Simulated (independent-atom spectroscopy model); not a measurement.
X-ray reflectivity of La / Co / GaN

Model calculation of the specular X-ray reflectivity by Parratt recursion with Névot-Croce roughness and Henke factors; no beam divergence or background; θ is the grazing angle of incidence, not 2θ. Photon energy 10000 eV; layers from the top.

```csv
layer,density (g/cm³),thickness (nm),roughness of its top (nm)
La,5.8,2.41,0.46
Co,8.01,2.09,0.7
GaN,6.15,substrate,0.35
```

(θ (°), log₁₀ R): (0.100, -0.03), (0.150, -0.05), (0.200, -0.08), (0.250, -0.14), (0.300, -0.81), (0.350, -1.17), (0.400, -1.45), (0.450, -1.70), (0.500, -1.95), (0.550, -2.22), (0.600, -2.51), (0.650, -2.84), (0.700, -3.23), (0.750, -3.77), (0.800, -4.68), (0.850, -5.15), (0.900, -4.28), (0.950, -3.96), (1.000, -3.80), (1.050, -3.73), (1.100, -3.72), (1.150, -3.75), (1.200, -3.81), (1.250, -3.90), (1.300, -4.03), (1.350, -4.18), (1.400, -4.37), (1.450, -4.60), (1.500, -4.88), (1.550, -5.22), (1.600, -5.62), (1.650, -5.87), (1.700, -5.76), (1.750, -5.57), (1.800, -5.44), (1.850, -5.37), (1.900, -5.35), (1.950, -5.37), (2.000, -5.43), (2.050, -5.53), (2.100, -5.66), (2.150, -5.83), (2.200, -6.06), (2.250, -6.35), (2.300, -6.76), (2.350, -7.42)

The reflectivity stays below one half from 0.3° on. Away from its ends the grid shows 2 minima deeper than 0.02 in log₁₀ R, and log₁₀ R is -7.4 at 2.35°.
